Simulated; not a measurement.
Input:

Input:
```yaml
crystal:
  lattice:
    - [-6.0921298123, 6.0921298123, 2.8494866538]
    - [6.0921298123, -6.0921298123, 2.8494866538]
    - [6.0921298123, 6.0921298123, -2.8494866538]
  atoms:
    - { symbol: Si, position: [0.0, 0.0, 0.0] }
    - { symbol: Si, position: [0.75, 0.25, 0.5] }
    - { symbol: Cu, position: [0.1124144965, 0.8265748482, 0.3102498394] }
    - { symbol: Cu, position: [0.5765748482, 0.7663250088, 0.2141603517] }
    - { symbol: Cu, position: [0.5163250088, 0.8021646571, 0.6897501606] }
    - { symbol: Cu, position: [0.5521646571, 0.3624144965, 0.7858396483] }
    - { symbol: Cu, position: [0.6375855035, 0.4234251518, 0.1897501606] }
    - { symbol: Cu, position: [0.1734251518, 0.4836749912, 0.2858396483] }
    - { symbol: Cu, position: [0.2336749912, 0.4478353429, 0.8102498394] }
    - { symbol: Cu, position: [0.1978353429, 0.8875855035, 0.7141603517] }
    - { symbol: P, position: [0.1108930094, 0.4079212584, 0.5257743158] }
    - { symbol: P, position: [0.1579212584, 0.1321469426, 0.797028249] }
    - { symbol: P, position: [0.8821469426, 0.5851186937, 0.4742256842] }
    - { symbol: P, position: [0.3351186937, 0.3608930094, 0.202971751] }
    - { symbol: P, position: [0.6391069906, 0.8420787416, 0.9742256842] }
    - { symbol: P, position: [0.5920787416, 0.1178530574, 0.702971751] }
    - { symbol: P, position: [0.8678530574, 0.6648813063, 0.0257743158] }
    - { symbol: P, position: [0.4148813063, 0.8891069906, 0.297028249] }
    - { symbol: P, position: [0.8253547499, 0.2065013517, 0.0739503813] }
    - { symbol: P, position: [0.9565013517, 0.3825509703, 0.8811466018] }
    - { symbol: P, position: [0.1325509703, 0.7514043685, 0.9260496187] }
    - { symbol: P, position: [0.5014043685, 0.0753547499, 0.1188533982] }
    - { symbol: P, position: [0.9246452501, 0.0434986483, 0.4260496187] }
    - { symbol: P, position: [0.7934986483, 0.8674490297, 0.6188533982] }
    - { symbol: P, position: [0.6174490297, 0.4985956315, 0.5739503813] }
    - { symbol: P, position: [0.2485956315, 0.1746452501, 0.3811466018] }
kpoints:
  mp_grid: { grid: [6, 6, 6] }
hamiltonian:
  xc: r2scan
  pseudopotentials: { kind: paw }
scf:
  occupations: { method: gaussian, width: 0.01 }
relax:
  f_tol: 0.01
  max_steps: 60
  cell: { stress_tol: 0.015 }
output: { eigenvalues: true }
```

Output (shortened):

```
Pseudopotential: Si, paw, valence charge 4
Pseudopotential: Cu, paw, valence charge 19
Pseudopotential: P, paw, valence charge 5
Functional definition: r2SCAN
Crystal: 26 atoms, lattice volume = 423.024 Å³
Basis set: ecut = 500 eV, 10835 PW (Γ), exchange–correlation on 288×288×288 points (64 copies of the dense FFT grid, shifted against one another)
Bands: 146, of which v1, the nominal top of the filled ones, is band 120 counted from 1 (119 counted from 0)
Symmetry: 8 space group operations
Space group: I41/a (ITA 88), of the structure as read, at distance tolerance 7.5e-5 Å
k-points: 36 of 216
SCF 1 converged in 9 iterations: F = -66479.445861 eV  dr2 = 6.10e-8
relax step   1: F+E_penalty+E_count = -66479.44586128 eV  Δ(F+E_penalty+E_count) = +0.000e0 eV  max|allowed force component| = 4.183e-3 eV/Å  Δτ_max = 0.0000 Å  P = -0.004 GPa  Ω = 423.024 Å³  (9 SCF iters, dr2 threshold 1.00e-7 eV, accepted)
Crystal: 26 atoms, lattice volume = 422.999 Å³
SCF 2 converged in 8 iterations: F = -66479.445885 eV  dr2 = 3.56e-10
relax step   2: F+E_penalty+E_count = -66479.44588463 eV  Δ(F+E_penalty+E_count) = -2.335e-5 eV  max|allowed force component| = 2.855e-3 eV/Å  Δτ_max = 0.0004 Å  P = -0.003 GPa  Ω = 422.999 Å³  energy of the carried Pulay correction = +6.799e-6 eV  (8 SCF …
Crystal: 26 atoms, lattice volume = 422.992 Å³
SCF 3 converged in 6 iterations: F = -66479.445894 eV  dr2 = 1.66e-10
relax step   3: F+E_penalty+E_count = -66479.44589403 eV  Δ(F+E_penalty+E_count) = -9.407e-6 eV  max|allowed force component| = 2.271e-3 eV/Å  Δτ_max = 0.0002 Å  P = -0.001 GPa  Ω = 422.992 Å³  energy of the carried Pulay correction = +8.590e-6 eV  (6 SCF …
Crystal: 26 atoms, lattice volume = 422.992 Å³
SCF 4 converged in 6 iterations: F = -66479.445879 eV  dr2 = 1.65e-11
relax step   4: F+E_penalty+E_count = -66479.44587939 eV  Δ(F+E_penalty+E_count) = +1.464e-5 eV  max|allowed force component| = 2.274e-3 eV/Å  Δτ_max = 0.0000 Å  P = -0.001 GPa  Ω = 422.992 Å³  stress off target by 3.62e-3 GPa  SCF on the basis re-selected at …
SCF converged after 6 iterations
Free energy (F): -66479.445879 eV
Harris-Foulkes:  -66479.445879 eV  (|F-HF|=0.00e0)
Internal energy: -66479.445879 eV  (E = F + TS)
E sigma→0 (E₀):  -66479.445879 eV
Fermi energy:    10.212550 eV
--- Per-component energies (eV) ---
  E_band       = -3885.875080
  E_kinetic    = 3621.509202
  E_local      = -49027.527099  (includes V_loc(G=0)·N_el)
  E_nonlocal   = 3757.166329
  E_hartree    = 21937.813551
  E_xc         = -1715.343880
  E_vxc        = -2150.533409  (∫ρ·V_xc dr)
  E_paw        = -23690.295313  (= ΣΔE_a)
  E_vpaw       = -4085.795739  (= ΣTr[D̂ρ^β])
  E_aug_tail   = 0.001209  (compensation charges beyond the density's cutoff)
  E_vtau       = 123.676883  (kinetic-family band-sum trace: ∫τ·v_τ [+ j·A + Jᵃ·Aᵃ] dr)
  E_ewald      = -21358.754674
  E_core_change = -4.015204  (= ΣΔE_core)
  E_smearing   =  0.000000  (= −TS)
  E_closure    =  0.000000  (closes the sum)
  Σ components = -66479.445879   (vs F -66479.445879, Δ=0.00e0)
--- Forces (eV/Å), atoms counted from 1 ---
  atom   1  Si     0.00000000     0.00000000     0.00000000
  atom   2  Si     0.00000000     0.00000000     0.00000000
  atom   3  Cu    -0.00095437     0.00227410     0.00004173
  atom   4  Cu    -0.00227410    -0.00095437     0.00004173
  atom   5  Cu     0.00095437    -0.00227410     0.00004173
  atom   6  Cu     0.00227410     0.00095437     0.00004173
  atom   7  Cu     0.00095437    -0.00227410    -0.00004173
  atom   8  Cu     0.00227410     0.00095437    -0.00004173
  atom   9  Cu    -0.00095437     0.00227410    -0.00004173
  atom  10  Cu    -0.00227410    -0.00095437    -0.00004173
  atom  11  P     -0.00024824    -0.00032164     0.00046167
  atom  12  P      0.00032164    -0.00024824     0.00046167
  atom  13  P      0.00024824     0.00032164     0.00046167
  atom  14  P     -0.00032164     0.00024824     0.00046167
  atom  15  P      0.00024824     0.00032164    -0.00046167
  atom  16  P     -0.00032164     0.00024824    -0.00046167
  atom  17  P     -0.00024824    -0.00032164    -0.00046167
  atom  18  P      0.00032164    -0.00024824    -0.00046167
  atom  19  P      0.00014175    -0.00066175    -0.00043667
  atom  20  P      0.00066175     0.00014175    -0.00043667
  atom  21  P     -0.00014175     0.00066175    -0.00043667
  atom  22  P     -0.00066175    -0.00014175    -0.00043667
  atom  23  P     -0.00014175     0.00066175     0.00043667
  atom  24  P     -0.00066175    -0.00014175     0.00043667
  atom  25  P      0.00014175    -0.00066175     0.00043667
  atom  26  P      0.00066175     0.00014175     0.00043667
  max |Σ_I F_I| component: 1.30e-17 eV/Å
--- Stress (GPa, compression-positive) ---
        0.000931       0.000000       0.000000
        0.000000       0.000931       0.000000
        0.000000       0.000000      -0.003625
  P = ⅓ Tr σ = -0.0006 GPa (-0.006 kbar)
--- Band table (eV; the first three rows and the last of 36) ---
  k-point 0: bands = ["-106.6942", "-106.6942", "-106.6942", "-106.6942", "-106.6906", "-106.6906", "-106.6906", "-106.6906", "-62.5632", "-62.5631", "-62.5631", "-62.5631", "-62.5590", "-62.5589", "-62.5589", "-62.5587", "-62.5422", "-62.5421", "-62.5421", …
  k-point 1: bands = ["-106.6942", "-106.6942", "-106.6942", "-106.6942", "-106.6906", "-106.6906", "-106.6906", "-106.6906", "-62.5632", "-62.5631", "-62.5631", "-62.5631", "-62.5589", "-62.5589", "-62.5588", "-62.5588", "-62.5422", "-62.5421", "-62.5421", …
  k-point 2: bands = ["-106.6942", "-106.6942", "-106.6942", "-106.6942", "-106.6906", "-106.6906", "-106.6906", "-106.6906", "-62.5632", "-62.5631", "-62.5631", "-62.5631", "-62.5589", "-62.5589", "-62.5588", "-62.5588", "-62.5422", "-62.5422", "-62.5421", …
  k-point 35: bands = ["-106.6942", "-106.6942", "-106.6942", "-106.6942", "-106.6906", "-106.6906", "-106.6906", "-106.6906", "-62.5631", "-62.5631", "-62.5631", "-62.5631", "-62.5589", "-62.5589", "-62.5589", "-62.5589", "-62.5422", "-62.5422", "-62.5422", …
--- Relaxed structure (3 steps of the walk, 3 accepted, 1 SCFs on fresh bases) ---
  F+E_penalty+E_count = -66479.44587939 eV   max|allowed force component| = 2.274e-3 eV/Å   (the final SCF, on the basis selected at the relaxed cell)
  cell:  # Å, volume = 422.9916 Å³
    - [-6.091278101920904, 6.091278101920904, 2.850066070536064]
    - [6.091278101920904, -6.091278101920904, 2.850066070536064]
    - [6.091278101920904, 6.091278101920904, -2.850066070536064]
  atoms:
    - { symbol: Si, position: [0.0, 0.0, 0.0] }
    - { symbol: Si, position: [0.7500000000000001, 0.25000000000000006, 0.5000000000000001] }
    - { symbol: Cu, position: [0.11241500234659291, 0.8265368769342006, 0.3102792162755516] }
    - { symbol: Cu, position: [0.5765368769342006, 0.766257660658649, 0.21412187458760773] }
    - { symbol: Cu, position: [0.516257660658649, 0.8021357860710414, 0.6897207837244486] }
    - { symbol: Cu, position: [0.5521357860710413, 0.36241500234659296, 0.7858781254123923] }
    - { symbol: Cu, position: [0.6375849976534071, 0.4234631230657995, 0.18972078372444842] }
    - { symbol: Cu, position: [0.17346312306579942, 0.4837423393413511, 0.2858781254123923] }
    - { symbol: Cu, position: [0.23374233934135105, 0.4478642139289587, 0.8102792162755517] }
    - { symbol: Cu, position: [0.19786421392895875, 0.8875849976534071, 0.7141218745876079] }
    - { symbol: P, position: [0.11089896921898162, 0.40792553498176465, 0.5257795545940414] }
    - { symbol: P, position: [0.15792553498176465, 0.1321459803877233, 0.7970265657627832] }
    - { symbol: P, position: [0.8821459803877234, 0.5851194146249402, 0.47422044540595854] }
    - { symbol: P, position: [0.3351194146249402, 0.36089896921898157, 0.2029734342372168] }
    - { symbol: P, position: [0.6391010307810183, 0.8420744650182352, 0.9742204454059586] }
    - { symbol: P, position: [0.5920744650182352, 0.11785401961227673, 0.7029734342372168] }
    - { symbol: P, position: [0.8678540196122765, 0.6648805853750597, 0.025779554594041465] }
    - { symbol: P, position: [0.4148805853750598, 0.8891010307810185, 0.2970265657627832] }
    - { symbol: P, position: [0.8253939601147273, 0.20653692983863026, 0.07393528116969328] }
    - { symbol: P, position: [0.9565369298386304, 0.3826016486689371, 0.8811429697239032] }
    - { symbol: P, position: [0.13260164866893712, 0.7514586789450344, 0.9260647188303069] }
    - { symbol: P, position: [0.5014586789450342, 0.07539396011472727, 0.11885703027609701] }
    - { symbol: P, position: [0.9246060398852728, 0.04346307016136977, 0.42606471883030683] }
    - { symbol: P, position: [0.7934630701613697, 0.867398351331063, 0.6188570302760971] }
    - { symbol: P, position: [0.617398351331063, 0.4985413210549659, 0.5739352811696933] }
    - { symbol: P, position: [0.24854132105496596, 0.1746060398852728, 0.38114296972390305] }
```

Cost: very roughly 29 core-minutes on shared cores.

Space group I4_1/a. The workflow started from a Materials Project entry (that database holds measured and hypothetical structures alike); the Crystallography Open Database copy checked does not list it. Whether it is the stable phase at ambient conditions was not checked. The r²SCAN relaxation kept the symmetry of its start; its stability against distortions is not shown here. No spin polarisation was allowed.

Potentials: the later of the program's two PAW sets.

The program is a plane-wave DFT code.
